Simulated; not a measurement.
Here is the system:

FeTe₂:
```xyz
6
Lattice="5.1706 0.0000 0.0000 0.0000 6.1608 0.0000 0.0000 0.0000 3.8365" Properties=species:S:1:pos:R:3 pbc="T T T"
Fe     0.0000     0.0000     0.0000
Fe     2.5853     3.0804     1.9182
Te     1.1799     2.2215     0.0000
Te     3.9907     3.9393     0.0000
Te     3.7652     0.8589     1.9182
Te     1.4054     5.3019     1.9182
```

This is the PBEsol-relaxed structure. Tensor components refer to the Cartesian frame of this cell.

### Question
All from the unnamed program at the PBEsol level (PAW), unless another level is named. Give the hole effective mass.

### Answer
0.25, 0.46, 0.71 mₑ (principal values).

### Question
Next, the smallest direct gap on the standard path?

### Answer
0.60 eV.

### Question
Next, the HSE06 gap on the PBEsol cell?

### Answer
1.08 eV.

### Question
And the formation energy from the elements (no fitted shifts)?

### Answer
-256 meV/atom.

### Question
Give the conduction-band minimum.

### Answer
at T (k = 0.000, 0.500, 0.500 in fractions of the reciprocal vectors).

### Question
Predict the valence-band maximum.

### Answer
on the Γ–X line, 56 % of the way from Γ (k = 0.281, 0.000, 0.000 in fractions of the reciprocal vectors).

Space group Pnnm. The first step of the workflow began from a Materials Project structure, measured or hypothetical; the Crystallography Open Database files this formula in space group No. 58, but the cells were not matched. Its standing as an ambient phase is unchecked. The cell was relaxed with PBEsol under the symmetry of its start; its stability against distortions is not shown here. The run is not spin-polarised. The references are the lowest solids computed at this level, not always the standard phases. Spin–orbit coupling is left out wherever it is not named.

Potentials: the later of the program's two PAW sets.
